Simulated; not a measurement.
The Rb–Zn system

Computed with DFT PBE, scalar-relativistic, plane waves, PAW. Settings: cutoff 420 eV, Γ-centred meshes spaced at most about 0.3 Å⁻¹, and about 0.25 Å⁻¹ or finer for metals (2π included), Gaussian smearing. No spin polarisation.

Formation energies are uncorrected and refer to the elements' standard structures at the same level.

Temperature and zero-point effects are left out.

Database cells and invented structures were relaxed alike (other known phases may be missing); the table has the lowest at each composition. Materials Project cells can be hypothetical. The lowest database cells of Rb (-0.002) and Zn (-0.004) lie slightly below the reference, and the hull starts from those values.

```tsv
phase	lowest structure	reached from	V (Å³/atom)	ΔE_f (eV/atom)	above hull (eV/atom)	gap on mesh (eV)
Rb3Zn	P6/mmm (No. 191)	Li3N type (P6/mmm)	72.8	0.171	0.187	0.00
Rb3Zn2	R-3c (No. 167)	Al2S3 type (R-3c)	55.1	0.146	0.171	0.00
RbZn	P4/mmm (No. 123)	CuAu (L1_0) type (P4/mmm)	43.3	0.244	0.275	0.00
RbZn2	P4/nmm (No. 129)	Cu2Sb type (P4/nmm)	33.1	0.063	0.103	0.00
RbZn13	Fm-3c (No. 226)	a Materials Project cell	17.1	-0.056	0.000	0.00
```

On the hull of the phases computed: RbZn13.

RbZn2 in this cell would release 103 meV/atom by parting into 28.2 % Rb + 71.8 % RbZn13 (shares of atoms). Rb3Zn2 in this cell would release 171 meV/atom by parting into 56.9 % Rb + 43.1 % RbZn13 (shares of atoms). Rb3Zn in this cell would release 187 meV/atom by parting into 73.1 % Rb + 26.9 % RbZn13 (shares of atoms). Some types were kept out of the candidates beforehand, so the set may lack a known form.
